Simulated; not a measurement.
Mo$_{3}$Os:
```cif
data_Mo3Os
_chemical_formula_sum 'Mo3 Os1'
_space_group_name_H-M_alt 'P 1'
_space_group_IT_number 1
_cell_length_a 3.92004
_cell_length_b 3.92004
_cell_length_c 3.92004
_cell_angle_alpha 90.000
_cell_angle_beta 90.000
_cell_angle_gamma 90.000
loop_
_space_group_symop_operation_xyz
  'x, y, z'
loop_
_atom_site_label
_atom_site_type_symbol
_atom_site_fract_x
_atom_site_fract_y
_atom_site_fract_z
_atom_site_occupancy
Mo1 Mo 0.00000 0.50000 0.50000 1
Mo2 Mo 0.50000 0.50000 0.00000 1
Mo3 Mo 0.50000 0.00000 0.50000 1
Os1 Os 0.00000 0.00000 0.00000 1
```

Relaxed with PBEsol.

Decompose the optical modes at the zone centre into irreducible representations, and say which are infrared and Raman allowed.

Point group m-3m: Γ_opt = 2T1u + T2u. Infrared: T1u. Raman: none.

Assign frequencies (DFPT, the unnamed program at the PBEsol level (PAW)).

T1u 126, T2u 151, T1u 274 cm⁻¹.

Space group Pm-3m (Cu3Au type). The cell is a constructed one: a structure type filled with these elements; neither database checked (COD, Materials Project) lists it. COD files the formula under space group No. 223. Its standing as an ambient phase is unchecked. Symmetry was held in the PBEsol relaxation; its stability against distortions is not shown here. No spin polarisation was allowed. As this level gives no gap, phonon frequencies hold no LO–TO term and depend on the k-mesh and smearing (Fermi–Dirac, 0.1 eV here). Scalar-relativistic: spin–orbit coupling is off unless named, which matters more the heavier the elements.

Potentials: the earlier of the program's two PAW sets. The files were generated under PBE; for other functionals the program regenerates the frozen cores, and for LDA and PBEsol the local potential too.
